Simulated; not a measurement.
Formation energies at 0 K from PBE in a plane-wave PAW code, against the elements in the same set-up, with no fitted corrections:

| phase | ΔH_f (eV/atom) |
|---|---|
| Fe2Si, P-3m1 (Fe on 2d, Fe on 1a, Fe on 1b, Si on 2d) | -0.383 |
| FeSi2, P4/mmm (Fe on 1c, Si on 2g) | -0.381 |
| Fe3Si, Fm-3m (Si on 4a, Fe on 4b, Fe on 8c) | -0.316 |
| FeSi, CsCl type | -0.484 |

**Question.** Is FeSi, CsCl type stable against these phases and the elements?

**Answer.** The lowest competing mixture is 0.50 FeSi2 + 0.50 Fe2Si (fractions of atoms) at -0.382 eV/atom, so it lies 102 meV/atom below it and is stable within this set. The full set behind this holds at least three quarters of the ordered compounds of these elements in the selection from the Crystallography Open Database that was checked; others could change the result. The table lacks the ambient phase of FeSi, the cubic B20 type (P2_13), which lies lower in energy than the CsCl type, so the CsCl type is not the ground state of FeSi. It also lacks orthorhombic β-FeSi2, the ambient phase of FeSi2.

Spin orders computed, not proven ground states: Fe2Si, P-3m1 (Fe on 2d, Fe on 1a, Fe on 1b, Si on 2d) antiferromagnetic; Fe3Si, Fm-3m (Si on 4a, Fe on 4b, Fe on 8c) ferromagnetic. Constructed cells (a structure type filled with these elements, in neither database checked): FeSi, CsCl type. Built on a structure type that need not be the filed one of that space group: Fe3Si, Fm-3m (Si on 4a, Fe on 4b, Fe on 8c). Standing as an ambient phase not checked: Fe2Si, P-3m1 (Fe on 2d, Fe on 1a, Fe on 1b, Si on 2d); FeSi2, P4/mmm (Fe on 1c, Si on 2g); Fe3Si, Fm-3m (Si on 4a, Fe on 4b, Fe on 8c). Began spin-polarised and lost the moments: FeSi, CsCl type; FeSi2, P4/mmm (Fe on 1c, Si on 2g). All cells were relaxed under the symmetry of their starts (and spin orders); stability against distortions was not tested throughout. Cells of antiferromagnets are given as chemical subcells.

Potentials: the later of the program's two PAW sets.

Formation energies count from the lowest solids of the elements computed at the same level, not from gases.
